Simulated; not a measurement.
## Ba₂PCl: pressure against volume, fitted

```
CELL_PARAMETERS angstrom
2.31550 1.33685 7.57000
-2.31550 1.33685 7.57000
0.00000 -2.67371 7.57000
ATOMIC_POSITIONS crystal
Ba 0.24500 0.24500 0.24500
Ba 0.75500 0.75500 0.75500
P 0.50000 0.50000 0.50000
Cl 0.00000 0.00000 0.00000
```

Atoms are numbered in the order listed.

The cell is COD entry 1541841, as deposited and not checked against the literature; nothing was relaxed.

Spin–orbit coupling is left out, though it moves levels of the heavy atoms by tenths of an eV or more.

Computed with DFT, PBEsol, all-electron LAPW, scalar-relativistic.

The runs use a Γ-centred 6×6×6 k mesh, Fermi–Dirac smearing of 0.03 eV, basis error target 1 meV/atom, no spin polarisation.

The cell is scaled evenly. Fractional coordinates are held (clamped ions).

| V (Å³/atom) | P (GPa) |
| --- | --- |
| 33.040 | 0.36 |
| 33.743 | -0.44 |
| 34.446 | -1.16 |
| 34.798 | -1.49 |
| 35.149 | -1.80 |
| 35.501 | -2.09 |
| 35.852 | -2.36 |
| 36.555 | -2.87 |

Fit a third-order Birch–Murnaghan curve to the pressures.

P = (3B0/2)(y^(7/2) − y^(5/2))[1 + (3/4)(B0′ − 4)(y − 1)] with y = (V0/V)^(2/3) fits within 0.01 GPa for V0 = 33.346 Å³/atom, B0 = 38.5 GPa and B0′ = 4.55.

Predict the pressure at the withheld volume, 37.258 Å³/atom.

There y = 0.9287, so the fit gives -3.32 GPa; the run gave -3.31 GPa.

Run times: 9 timed runs behind this (inputs of 4 atoms) needed 17 to 43 s of wall time each (median 25 s), on one thread of Arm Neoverse V1 or Intel Xeon 6975P-C (Granite Rapids). Launch command: `dft run input.yaml --threads 1 --pin off --max-ram 4096MiB --backend cpu --events-out ev --progress --plain --runs-dir out`. The hosts were shared with other jobs. The program was a development build.
